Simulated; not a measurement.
## RbHg2Br2 and its competing phases

Level of theory: DFT PBE, scalar-relativistic, plane waves, PAW. All cells share a 420 eV cutoff and Γ-centred k meshes spaced at most about 0.3 Å⁻¹ (about 0.25 or finer for metals, 2π included). No spin polarisation.

Formation energies are uncorrected and refer to the elements' standard structures at the same level. The references include crystalline Br and crystalline Hg.

Temperature and zero-point effects are left out. No dispersion correction is applied, so the spacing and binding between layers, chains or molecules are poorly described (HgBr I4/mmm). Spin–orbit coupling, which can matter for Hg, is left out. In RbHg2Br2 P4mm an odd number of electrons in the primitive cell allows no gap without spin; a larger cell or a magnetic state could open one. A magnetic state wasn't ruled out in cells without spin, among them RbHg2Br2 P4mm. The reference form of Br is held partly by dispersion forces, which this level lacks.

The competitors are the elements and 11 reference phases of this chemical system (from databases or known types, among them HgBr, HgBr2, Rb15Hg16, Rb2Hg7, Rb3Hg, Rb5Hg19, RbBr, RbBr3), relaxed at the same level; some compounds that the Crystallography Open Database lists (Rb3Hg20) aren't among them, so the margin is a lower bound.

The candidate was reached from: Rb between sheets of the CrSe type, stage 1.

Space group P4mm (No. 99). a = 4.347 Å, b = 4.347 Å, c = 10.176 Å, α = 90.00°, β = 90.00°, γ = 90.00°
| atom | site | symmetry | x | y | z |
| --- | --- | --- | --- | --- | --- |
| Rb | 1b | 4mm | 0.5000 | 0.5000 | 0.6324 |
| Hg | 2c | 2mm. | 0.0000 | 0.5000 | 0.2003 |
| Br | 1a | 4mm | 0.0000 | 0.0000 | 0.5004 |
| Br | 1b | 4mm | 0.5000 | 0.5000 | 0.9636 |

**Question.** Is it stable, and against what?

**Answer.** Not stable. Its formation energy is -0.698 eV/atom. The lowest competing mixture at this composition is this:

| phase | space group | source | share of atoms | ΔE_f (eV/atom) |
| --- | --- | --- | --- | --- |
| Hg | - | element | 0.2000 | -0.0188 |
| HgBr | I4/mmm (No. 139) | Materials Project | 0.4000 | -0.439 |
| RbBr | Fm-3m (No. 225) | textbook type | 0.4000 | -1.770 |

The lowest database cell of Hg (-0.0188) lies slightly below the reference, hence the non-zero entry.

The mixture lies at -0.887 eV/atom, and the candidate lies at least 189 meV/atom above it. The candidate matches no cell in the subsets of the Crystallography Open Database and the Materials Project at hand. Whether it is a true minimum wasn't tested by phonons.
